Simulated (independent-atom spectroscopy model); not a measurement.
# Li₂CrP₂O₈: electron backscattering and penetration

Material: Li₂CrP₂O₈, density 2.763 g/cm³ (from a DFT-relaxed cell). Monte Carlo simulation with 6000 electron tracks, free-atom Dirac elastic cross sections and the Joy-Luo stopping power; no straggling, secondaries or channelling.

Beam tilt 0° from the normal.

| beam (keV) | backscatter coefficient | mean exit energy / beam energy | depth holding 99 % of tracks (nm) | median deposition depth (nm) | radius holding 90 % of exits (nm) |
| --- | --- | --- | --- | --- | --- |
| 3 | 0.15 | 0.62 | 130 | 48 | 74 |
| 7 | 0.15 | 0.60 | 520 | 200 | 320 |
| 25 | 0.13 | 0.59 | 4600 | 1800 | 2900 |

Run: 0.94 s of CPU time on 1 thread of Intel(R) Xeon(R) Processor @ 2.60GHz (shared host), peak memory 0.87 GiB.
